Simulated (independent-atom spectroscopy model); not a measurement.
Ion backscattering of CoCuP₂O₈

Material: CoCuP₂O₈, density 3.52 g/cm³ (from a DFT-relaxed cell). Simulated ion backscattering from a thin film (Rutherford cross sections with L'Ecuyer screening, mean atomic weights, no energy loss or resonances); ideal resolution, and atoms about as light as the ion give no peak.

Conditions: 2.3 MeV ⁴He ions, scattering angle 170°.

```
energy (keV)  assignment  relative intensity  kinematic factor  cross section (b/sr)
         834           O                54.2            0.3625                0.0560
        1373           P                52.3            0.5970                 0.216
        1756          Co                86.6            0.7634                 0.716
        1791          Cu               100.0            0.7785                 0.827
```

Problem. How do the shares of the listed intensity compare with the atomic fractions?

Solution. Cu: 34.1 % of the intensity, 8.3 % of the atoms; Co: 29.5 % of the intensity, 8.3 % of the atoms; O: 18.5 % of the intensity, 66.7 % of the atoms; P: 17.8 % of the intensity, 16.7 % of the atoms. The Rutherford cross section grows roughly as Z².
